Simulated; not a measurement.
CdSnN2 in space group Pna2_1 (No. 33; Cd on 4a, Sn on 4a, N on 4a, N on 4a), PBEsol in a plane-wave PAW code, all energies at zero smearing, with the estimated change up to a 700 eV cutoff added, with one set of potentials and settings (totals compare only within such a set). Cell of 16 atoms (4 Cd, 4 Sn, 8 N): -59560.818 eV.

```tsv
element	reference phase	E (eV/atom)
Cd	P6_3/mmc, 2 atoms in the cell	-8184.0667
Sn	I4_1/amd, 2 atoms in the cell	-5949.7830
N	P2_13, 8 atoms in the cell	-378.4882
```

Formation energy per atom, worked out: (-59560.818 − 4×(-8184.0667) − 4×(-5949.7830) − 8×(-378.4882))/16 = 0.155 eV/atom (15 kJ per mol of atoms), at 0 K, without zero-point energy or fitted corrections.

The workflow started from a Materials Project entry (that database holds measured and hypothetical structures alike); the Crystallography Open Database copy checked does not list it. Its standing as an ambient phase is unchecked. The PBEsol relaxation kept the symmetry of its start; whether a distortion lowers the energy is not shown. Its formation energy is positive at this level, so the cell may be metastable or incomplete. The references are the lowest solids computed at this level, not always the standard phases (solids in place of the gases). Spin–orbit coupling is left out wherever it is not named.

Potentials: the later of the program's two PAW sets.
